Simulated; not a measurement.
According to plane-wave PAW PBE, TlI in the CsCl type structure (Pm-3m) relaxes to a = 4.285 Å. Tl has 8 nearest neighbours from 3.71 Å (cubic); I has 8 nearest neighbours from 3.71 Å (cubic). Against the elements it lies at -0.63 eV/atom, with no fitted shifts.

It is gapped at this level: 1.82 eV (indirect). The valence maximum lies on the Γ–R line, 34 % of the way from Γ and the conduction minimum at R. The hole mass is 0.27, 1.6, 1.6 mₑ (principal values).

The bulk modulus is 16.5 GPa.

The workflow started from a Materials Project entry (that database holds measured and hypothetical structures alike); the Crystallography Open Database files this formula in space group No. 221, but the cells were not matched. Its standing as an ambient phase is unchecked. Symmetry was held in the PBE relaxation; its stability against distortions is not shown here. The references are the lowest solids computed at this level, not always the standard phases. Scalar-relativistic: spin–orbit coupling is off unless named, which matters more the heavier the elements.

Potentials: the later of the program's two PAW sets.
